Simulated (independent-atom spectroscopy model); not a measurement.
Model calculation of the angle-resolved photoelectron peak ratio of a uniform film on a substrate, with effective attenuation lengths from TPP-2M inelastic mean free paths (nominal band gaps) corrected for elastic scattering by the single-scattering albedo, Dirac-Hartree-Slater cross sections, magic-angle geometry in the dipole approximation. Angles are from the surface normal. Film BN (1.87 g/cm³) on Si (2.33 g/cm³), photon energy 1253.6 eV, peaks N 1s (film) and Si 2s (substrate).

Attenuation lengths: 2.36 nm for the film peak in the film, 2.93 nm for the substrate peak in the film and 2.33 nm in the substrate.

Task: The model is R = R∞·[1 − exp(−d/(L_f cos θ))]/exp(−d/(L_s cos θ)), with L_f and L_s the lengths of the film and substrate peaks in the film, and R∞ = 1.907 the ratio of the two bulk signals. How thick is the film?

```
emission angle (°)  film/substrate ratio
                 0                  1.75
                10                  1.78
                20                  1.89
                30                  2.10
                40                  2.47
                45                  2.76
                50                  3.16
                55                  3.74
```

Result: d = 1.7 nm. At normal emission 1 − exp(−d/L_f) = 0.513 and exp(−d/L_s) = 0.560, which gives R ≈ 1.75.
